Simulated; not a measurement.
A starting guess for NaCl:

```xyz
2
Lattice="0.0000 2.8197 2.8197 2.8197 0.0000 2.8197 2.8197 2.8197 0.0000" Properties=species:S:1:pos:R:3 pbc="T T T"
Cl     0.0000     0.0000     0.0000
Na     2.8197     2.8197     2.8197
```

Question: What pressure does the unnamed program at the r²SCAN level (PAW) find here?

Answer: -0.4 GPa.

Question: Cell and atoms are relaxed under the start's symmetry. What changes?

Answer: The volume shrinks by 1.7 % and the energy changes by -1 meV/atom; space group Fm-3m. Structure at the end of this first relaxation, on a 7×7×7 k-mesh:
```xyz
2
Lattice="0.0000 2.8039 2.8039 2.8039 0.0000 2.8039 2.8039 2.8039 0.0000" Properties=species:S:1:pos:R:3 pbc="T T T"
Cl     0.0000     0.0000     0.0000
Na     2.8039     2.8039     2.8039
```

The r²SCAN relaxation kept the symmetry of its start.

Potentials: the later of the program's two PAW sets.
